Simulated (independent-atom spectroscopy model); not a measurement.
# X-ray fluorescence of BaMg₂

Material: BaMg₂, density 3.025 g/cm³ (from a cell in the Crystallography Open Database). Calculated with the Sherman equation for a thick sample under monochromatic light: primary fluorescence only, ideal detector. Only a fixed set of main lines is modelled (Kα, Kβ; from Sc Lℓ, Lη, Lα, Lβ1-4,6,15, Lγ1-3; from Gd Mα and Mβ, which are rough), and Siegbahn partners within 80 eV are merged at their weighted mean. Lines under 1 keV or 0.3 % are left out.

Conditions: 12 keV photons, incidence 30°, take-off 60° from the surface.

```tsv
energy (keV)	assignment	relative intensity	depth (μm)
3.954	Ba Lℓ	3.1	5.2
4.331	Ba Lη	1.5	6.1
4.465	Ba Lα1,2	100.0	6.4
4.827	Ba Lβ1	64.5	7.3
4.897	Ba Lβ3,4	29.5	7.5
4.994	Ba Lβ6	1.0	7.7
5.157	Ba Lβ2,15	19.9	8.1
5.531	Ba Lγ1	7.1	4.9
5.804	Ba Lγ2,3	3.9	4.3
```

The depth is the 1/e sampling depth of each line in this geometry.

No peak is listed for Mg: its lines are not excited, lie outside the range or fall under the cut.
